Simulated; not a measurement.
Relaxed-ion elastic tensor of ZnSnO$_{3}$ in space group R3c (No. 161; Zn on 6a, Sn on 6a, O on 18b) in GPa (Voigt order), DFT-r²SCAN with PAW potentials; density 6.86 g/cm³, 11.24 Å³ per atom.

```
 335   157   128   0.9   0.0   0.0
 157   335   128  -0.9   0.0   0.0
 128   128   272   0.0   0.0   0.0
 0.9  -0.9   0.0  78.5   0.0   0.0
 0.0   0.0   0.0   0.0  78.5   0.9
 0.0   0.0   0.0   0.0   0.9  89.2
```

Problem. Is the crystal mechanically stable?

Solution. Yes: the smallest eigenvalue of C is 78.4 GPa.

Problem. Work out the Voigt, Reuss and Hill averages.

Solution. K_V = 197, K_R = 193, K_H = 195; G_V = 84.5, G_R = 83.9, G_H = 84.2 GPa.

Problem. Give Young's modulus, Poisson's ratio, Pugh's ratio and the universal anisotropy index.

Solution. E = 9KG/(3K + G) = 221 GPa; ν = 0.31; K/G = 2.31 (ductile by the Pugh limit of 1.75); A_U = 5G_V/G_R + K_V/K_R − 6 = 0.05.

Problem. Estimate the sound speeds and the Debye temperature.

Solution. v_l = √((K + 4G/3)/ρ) = 6690 m/s, v_t = √(G/ρ) = 3500 m/s, mean 3920 m/s; Θ = (h/k)(3n/4πV)^(1/3) v_m = 521 K.

Problem. Solve the Christoffel equation for the three sound speeds along x, y, z.

Solution. Eigenvalues of C_ijkl n_j n_l equal ρv² (piezoelectric stiffening left out). In km/s, slowest first: x 3.38, 3.61, 6.99; y 3.38, 3.61, 6.99; z 3.38, 3.38, 6.30.

Problem. How much does each axis shrink under pressure?

Solution. Linear compressibilities β_i = Σ_j S_ij (j = 1 to 3): x 1.4, y 1.4, z 2.3 per TPa.

Symmetry was held in the r²SCAN relaxation. Spin–orbit coupling is left out wherever it is not named.

Potentials: the later of the program's two PAW sets.
